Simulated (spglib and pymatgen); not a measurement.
TaS2: one structure

A powder of TaS$_{2}$ is trigonal.

Simulated powder pattern, Mo Kα, λ = 0.71073 Å (kinematic, ideal powder, no thermal factors, no anomalous dispersion; the 18 strongest lines at most, above 1 %, up to 2θ = 45°):

```csv
2θ (°),I/Imax (%)
6.54,100
13.09,7.8
14.07,24
14.20,13
14.70,17
15.06,20
15.99,43
16.54,7.0
18.50,28
19.69,7.0
20.01,25
23.37,15
24.43,22
25.31,23
27.81,7.7
29.33,7.9
31.57,11
36.24,13
```

Problem. What lattice and cell parameters give these lines?

Solution. Centring R, a = b = 3.3598 Å, c = 37.4013 Å, α = β = 90.00°, γ = 120.00°. Lines: 6.54° (0006), 13.09° (0 0 0 12), 14.07° (1 0 -1 1), 14.20° (0 1 -1 2), 14.70° (1 0 -1 4), 15.06° (0 1 -1 5), 15.99° (1 0 -1 7), 16.54° (0 1 -1 8), 18.50° (0 1 -1 11), 19.69° (0 0 0 18), 20.01° (1 0 -1 13), 23.37° (0 1 -1 17), 24.43° (1 1 -2 0), 25.31° (1 1 -2 6), 27.81° (1 1 -2 12), 29.33° (0 2 -2 7), 31.57° (1 1 -2 18), 36.24° (1 1 -2 24). The structure behind the pattern has space group R3m, hexagonal axes (No. 160); the lines alone need not fix it.

Structure: Materials Project mp-16226, relaxed with DFT. By spglib and pymatgen, symprec 0.01 Å.
